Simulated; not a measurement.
HSi₃:
```xyz
8
Lattice="3.8730 0.0000 0.0000 -1.9365 3.3541 0.0000 0.0000 0.0000 46.0000" Properties=species:S:1:pos:R:3 pbc="T T F"
Si     0.0000     0.0000    19.4813
Si     0.0000     2.2361    20.2407
Si     0.0000     2.2361    22.6055
Si     1.9365     1.1180    23.3945
Si     1.9365     1.1180    25.7593
Si     0.0000     0.0000    26.5187
H      0.0000     0.0000    17.9764
H      0.0000     0.0000    28.0236
```
Free-standing layer in the xy plane with vacuum along z and no interaction between images.

Relaxed with PBE.

### Question
Tabulate the total density of states from PBE in a plane-wave PAW code.

### Answer
States/eV per cell of 8 atoms, means over 0.25 eV bins, energy of the bin centre from the valence-band maximum.

```csv
E (eV),total
-7.85,0.98
-7.60,0.64
-7.35,1.60
-7.10,1.06
-6.85,0.89
-6.60,3.00
-6.35,4.91
-6.10,1.75
-5.85,1.45
-5.60,1.38
-5.35,2.02
-5.10,1.58
-4.85,0.50
-4.60,0.46
-4.35,0.44
-4.10,2.03
-3.85,5.76
-3.60,5.03
-3.35,3.74
-3.10,2.41
-2.85,4.79
-2.60,5.07
-2.35,4.94
-2.10,3.44
-1.85,4.17
-1.60,4.90
-1.35,4.27
-1.10,3.54
-0.85,1.97
-0.60,1.07
-0.35,0.62
-0.10,0.39
0.15,0.00
0.40,0.00
0.65,0.00
0.90,0.00
1.15,0.34
1.40,0.93
1.65,0.89
1.90,2.73
2.15,3.61
2.40,5.01
2.65,4.63
2.90,5.11
3.15,3.63
3.40,3.32
3.65,7.70
3.90,5.48
4.15,6.73
4.40,5.25
4.65,4.96
```

Space group P-3m1 (diamond (111) sheet of 3 bilayers). The layer was typed in or built on a layer type; whether it exists free-standing was not checked. The cell was relaxed with PBE under the symmetry of its start; its stability against distortions is not shown here.

Potentials: the later of the program's two PAW sets.
